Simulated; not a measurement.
Data:

FeBiO3:
```
FeBiO3
1.0
    2.78768     1.60947     4.66583
   -2.78768     1.60947     4.66583
    0.00000    -3.21893     4.66583
Fe Bi O
2 2 6
Cartesian
  0.00000   0.00000   0.29549
  0.00000   0.00000   7.29423
  0.00000   0.00000  10.33624
  0.00000   0.00000   3.33750
 -1.32099  -0.76268   8.75708
  0.00000   1.52535   8.75708
  1.32099  -0.76268   8.75708
  1.46669   0.84679   6.42416
  0.00000  -1.69359   6.42416
 -1.46669   0.84679   6.42416
```
The run is spin-polarised; directions of the spins, atom by atom: ↓ ↑ 0 0 0 0 0 0 0 0.

This is the PBEsol-relaxed structure.

All from the unnamed program at the PBEsol level (PAW), unless another level is named. Predict the bulk modulus (Birch–Murnaghan fit).

90.8 GPa.

Next, the highest zone-centre frequency (without LO–TO term)?

622 cm⁻¹.

Space group R3m. The workflow started from a Materials Project entry (that database holds measured and hypothetical structures alike); the Crystallography Open Database copy checked does not list it. It is not the phase usual at ambient conditions (space group No. 161). The cell was relaxed with PBEsol under the symmetry of its start, as lowered by the spin order. At this level the phase is dynamically unstable (imaginary phonons). Magnetic state: antiferromagnetic, chosen from 5 collinear starts compared on coarse meshes (ties went to the first, and starts can fall back to one state), not a proven ground state. No Hubbard U is applied. Scalar-relativistic: spin–orbit coupling is off unless named, which matters more the heavier the elements.

Potentials: the earlier of the program's two PAW sets. The files were generated under PBE; for other functionals the program regenerates the frozen cores, and for LDA and PBEsol the local potential too.
